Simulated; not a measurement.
The cell whose phonons are given is a generated cell of Cr: the first start was made by placing the elements on the sites of a structure type, and the end was not matched to a known phase here, so it may be hypothetical. Known forms of Cr include space group No. 229.

Phonons of a relaxed structure of Cr by density-functional perturbation theory (low response-accuracy setting, no LO–TO term) at Γ and zone-boundary points with q components 0 or ½ of the primitive reciprocal vectors. All values below come from PBE (plane waves to 420 eV, PAW, scalar-relativistic, no spin polarisation). Γ-centred k-mesh 22×22×20, Fermi–Dirac smearing 0.05 eV. The values are rounded to 5 cm⁻¹; in metals and narrow-gap cells they move by 10 % and more with mesh and smearing.

```
CELL_PARAMETERS angstrom
      1.20320    -2.27725     0.00000
      1.20320     2.27725     0.00000
      0.00000     0.00000     2.24779
ATOMIC_POSITIONS crystal
  Cr 0.50000 0.50000 0.00000
```

Space group Cmmm (No. 65).

Problem. Is this structure dynamically stable at those wavevectors?

Solution. It is dynamically unstable: imaginary modes at S (½, 0, 0) (225i cm⁻¹), Y (½, ½, 0) (225i cm⁻¹), Z (0, 0, ½) (205i cm⁻¹).

Problem. Give the phonon wavenumbers.

Solution. 
```json
[
 {"q": "Γ", "wavenumbers (cm⁻¹; i marks imaginary)": "0 (×3)"},
 {"q": "S (½, 0, 0)", "wavenumbers (cm⁻¹; i marks imaginary)": "225i, 150, 310"},
 {"q": "Y (½, ½, 0)", "wavenumbers (cm⁻¹; i marks imaginary)": "225i, 85, 310"},
 {"q": "Z (0, 0, ½)", "wavenumbers (cm⁻¹; i marks imaginary)": "205i, 180i, 250"}
]
```

Problem. The atoms are displaced along the most unstable mode at S (½, 0, 0) (largest move 0.15 Å) and cell and atoms are relaxed. What results?

Solution. The pattern moves Cr by 1.00 (largest amplitude of each element, relative to the largest of all) and lowers the symmetry to P2/c (No. 13) in a cell of 2 atoms. On relaxation it does not go back: it reaches I4/mmm (No. 139), 0.48 eV/atom below the parent; volume -4.1 %.

The relaxed cell, which may be hypothetical too, has the tetragonal space group I4/mmm (No. 139), Pearson symbol tI2. Lattice parameters: a = b = 2.361 Å, c = 4.239 Å, α = β = γ = 90.00°. Cr on 2a has 4 Cr at 2.361 Å and 8 Cr at 2.698 Å and 4 Cr at 3.339 Å. (Neighbours: up to the widest gap in distance over summed covalent radii, below 1.35, at either atom.)
(The calculation used a cell of 1 atom; values per cell refer to that cell.)

Neither the phonons nor this relaxation allowed spin polarisation. A magnetic state may lie lower.
